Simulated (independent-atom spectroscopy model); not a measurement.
Electron backscattering and penetration of CaBiAu₄

Material: CaBiAu₄, density 13.486 g/cm³ (from a DFT-relaxed cell). Monte Carlo simulation with 6000 electron tracks, free-atom Dirac elastic cross sections and the Joy-Luo stopping power; no straggling, secondaries or channelling.

Beam tilt 60° from the normal.

| beam (keV) | backscatter coefficient | mean exit energy / beam energy | depth holding 99 % of tracks (nm) | median deposition depth (nm) | radius holding 90 % of exits (nm) |
| --- | --- | --- | --- | --- | --- |
| 7 | 0.60 | 0.80 | 140 | 34 | 74 |
| 15 | 0.63 | 0.83 | 430 | 110 | 240 |
| 30 | 0.64 | 0.84 | 1300 | 330 | 670 |

Run: 1.2 s of CPU time on 1 thread of Intel(R) Xeon(R) Processor @ 2.60GHz (shared host), peak memory 0.87 GiB.
